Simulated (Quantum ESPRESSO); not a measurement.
# Band energies of Cs₃Bi

```xyz
4
Lattice="0.0000 4.5879 4.5879 4.5879 0.0000 4.5879 4.5879 4.5879 0.0000" Properties=species:S:1:pos:R:3 pbc="T T T"
Cs     2.2940     2.2940     2.2940
Cs     6.8819     6.8819     6.8819
Cs     4.5879     4.5879     4.5879
Bi     0.0000     0.0000     0.0000
```

norm-conserving PBE (stringent potentials; Quantum ESPRESSO, 88 Ry, without SOC); path ΓXWKΓLUWLK,UX; energies in eV from the valence-band maximum.

| k (1/Å) | point | band 21 | band 22 | band 23 | band 24 | band 25 | band 26 | band 27 | band 28 |
|---|---|---|---|---|---|---|---|---|---|
| 0.00 | Γ | -9.23 | -8.96 | -0.44 | -0.44 | -0.44 | 0.49 | 1.10 | 1.10 |
| 0.34 |  | -9.23 | -8.63 | -1.12 | -0.23 | -0.23 | 1.48 | 1.67 | 2.07 |
| 0.68 | X | -9.28 | -8.55 | -0.88 | 0.00 | 0.00 | 1.12 | 1.41 | 2.44 |
| 1.03 | W | -9.29 | -8.51 | -0.55 | -0.55 | -0.21 | 1.64 | 2.10 | 2.10 |
| 1.27 | K | -9.27 | -8.53 | -0.70 | -0.35 | -0.23 | 1.56 | 1.70 | 2.41 |
| 1.48 |  | -9.23 | -8.58 | -0.73 | -0.49 | -0.37 | 1.78 | 2.12 | 2.28 |
| 1.79 |  | -9.22 | -8.76 | -0.80 | -0.53 | -0.36 | 1.15 | 1.44 | 1.55 |
| 2.00 | Γ | -9.23 | -8.96 | -0.44 | -0.44 | -0.44 | 0.49 | 1.10 | 1.10 |
| 2.11 |  | -9.23 | -8.86 | -0.61 | -0.46 | -0.46 | 0.82 | 1.22 | 1.22 |
| 2.59 | L | -9.27 | -8.56 | -0.84 | -0.51 | -0.51 | 2.28 | 2.56 | 2.56 |
| 2.90 |  | -9.26 | -8.54 | -0.66 | -0.45 | -0.32 | 1.74 | 1.87 | 2.42 |
| 3.01 | U | -9.27 | -8.53 | -0.70 | -0.35 | -0.23 | 1.56 | 1.70 | 2.41 |
| 3.25 | W | -9.29 | -8.51 | -0.55 | -0.55 | -0.21 | 1.64 | 2.10 | 2.10 |
| 3.64 |  | -9.26 | -8.56 | -0.81 | -0.51 | -0.49 | 2.20 | 2.33 | 2.54 |
| 3.73 | L | -9.27 | -8.56 | -0.84 | -0.51 | -0.51 | 2.28 | 2.56 | 2.56 |
| 3.90 |  | -9.26 | -8.56 | -0.76 | -0.50 | -0.45 | 2.06 | 2.18 | 2.48 |
| 4.15 | K | -9.27 | -8.53 | -0.70 | -0.35 | -0.23 | 1.56 | 1.70 | 2.41 |
| 4.15 | U | -9.27 | -8.53 | -0.70 | -0.35 | -0.23 | 1.56 | 1.70 | 2.41 |
| 4.40 | X | -9.28 | -8.55 | -0.88 | 0.00 | 0.00 | 1.12 | 1.41 | 2.44 |

The PBE gap is indirect, 0.49 eV, from X to Γ; the smallest direct gap is 0.93 eV.

Spin-orbit coupling is left out; with 6p states at a band edge it can lower the gap by many tenths of an eV, most of a small gap.

Geometry relaxed with PBEsol.

The structure is a Materials Project entry; no match was found in the copy of COD used, and its stability was not checked.
